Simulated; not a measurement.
# CsCl-type FrCl

Level of theory: DFT, r²SCAN, scalar-relativistic, no spin polarisation; plane waves to 600 eV with PAW datasets, Γ-centred 6×6×6 mesh, 0.05 eV Gaussian smearing; PAW files: the program's generated set soft_2.

```
CELL_PARAMETERS angstrom
4.23093 0.00000 0.00000
0.00000 4.23093 0.00000
0.00000 0.00000 4.23093
ATOMIC_POSITIONS crystal
Fr 0.00000 0.00000 0.00000
Cl 0.50000 0.50000 0.50000
```

This is a trial structure made by placing the elements on a prototype's sites, so it needn't be the stable form.

The cell above was scaled in volume, its shape and atoms being fixed by the lattice's symmetry. Energies are counted from the cell above.

Cell and atoms are those of this level's equilibrium.

```json
{"V (Å³/atom)": "36.354", "ΔE (meV/atom)": "3.80", "P from the stress (GPa)": "0.82"}
{"V (Å³/atom)": "37.111", "ΔE (meV/atom)": "0.95", "P from the stress (GPa)": "0.39"}
{"V (Å³/atom)": "37.868", "ΔE (meV/atom)": "0.00", "P from the stress (GPa)": "0.01"}
{"V (Å³/atom)": "38.626", "ΔE (meV/atom)": "0.75", "P from the stress (GPa)": "-0.32"}
{"V (Å³/atom)": "39.383", "ΔE (meV/atom)": "2.98", "P from the stress (GPa)": "-0.62"}
{"V (Å³/atom)": "40.519", "ΔE (meV/atom)": "8.74", "P from the stress (GPa)": "-1.00"}
```

Problem. Do the energies and the pressures agree? Compare −ΔE/ΔV between neighbouring points (1 meV/Å³ = 0.1602 GPa) with the mean of their pressures.

Solution. 
| interval (Å³/atom) | −ΔE/ΔV (GPa) | mean P (GPa) |
| --- | --- | --- |
| 36.35 to 37.11 | 0.6 | 0.6 |
| 37.11 to 37.87 | 0.2 | 0.2 |
| 37.87 to 38.63 | -0.2 | -0.2 |
| 38.63 to 39.38 | -0.5 | -0.5 |
| 39.38 to 40.52 | -0.8 | -0.8 |
They differ by 0.01 GPa at most.

Problem. What do the two routes give for V0, B0 and B0′?

Solution. A third-order Birch–Murnaghan fit of the energies: V0 = 37.90 Å³/atom, B0 = 17.8 GPa, B0′ = 5.3. A polynomial of P in ln V, with B = −dP/d ln V at P = 0: V0 = 37.90 Å³/atom, B0 = 17.8 GPa, B0′ = 5.3.

B0·V0 = 17.8 GPa × 37.90 Å³ = 4.20 eV/atom sets the scale: near the minimum ΔE ≈ ½ B0 V0 x², with x = V/V0 − 1, and a pressure of 0.18 GPa squeezes the volume by about 1 %. At the ends of the curve: x = −4.1 % predicts 3.5 meV/atom and the run gives 3.8; x = +6.9 % predicts 10.0 meV/atom and the run gives 8.7. Compression costs more and expansion less than the parabola says, since the crystal stiffens as it shrinks; B0′ measures that.

No spin–orbit coupling, a notable omission for heavy elements.

Timing: 6 of the runs behind this (r2SCAN single point; inputs of 2 atoms) needed 12 to 46 s of wall time each (median 14 s), on 2 threads (processor not recorded). Launch command: `dft run input.yaml --threads 2 --pin off --max-ram 2662MiB --backend cpu --events-out ev --progress --plain --runs-dir out`. The program was a development build.
